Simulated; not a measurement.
Phonons of TiSe$_{2}$ (CdI2 type) at Γ, M = (0.5, 0.0, 0.0), A = (0.0, 0.0, 0.5), L = (0.5, 0.0, 0.5).

TiSe2 (CdI2 type)

```
CELL_PARAMETERS angstrom
      3.43761     0.00000     0.00000
     -1.71880     2.97705     0.00000
      0.00000     0.00000     5.80742
ATOMIC_POSITIONS crystal
  Ti 0.00000 0.00000 0.00000
  Se 0.33333 0.66667 0.26492
  Se 0.66667 0.33333 0.73508
```

Calculation: LDA (plane waves to 420 eV, PAW, scalar-relativistic). DFPT wavenumbers on a 16×16×8 k mesh, in cm⁻¹ and rounded to 5; i marks imaginary ones, q is in fractions of the reciprocal vectors of the cell shown, and the three acoustic modes at Γ are left out. TiSe2 is run without spin polarisation. TiSe2 was relaxed with its symmetry unable to fall.

| q | wavenumbers (cm⁻¹) |
|---|---|
| Γ | 145 (×2), 170 (×2), 205, 315 |
| M = (0.5, 0.0, 0.0) | 75, 120, 130, 150, 150, 175, 195, 230, 315 |
| A = (0.0, 0.0, 0.5) | 35 (×2), 65, 140 (×2), 165 (×2), 195, 330 |
| L = (0.5, 0.0, 0.5) | 60, 110, 120, 150, 155, 175, 200, 225, 305 |

The structure shows no imaginary mode at these points (lowest 35 cm⁻¹ at A = (0.0, 0.0, 0.5)); other wave vectors were not tested.

Highest mode: 330 cm⁻¹ at A = (0.0, 0.0, 0.5).
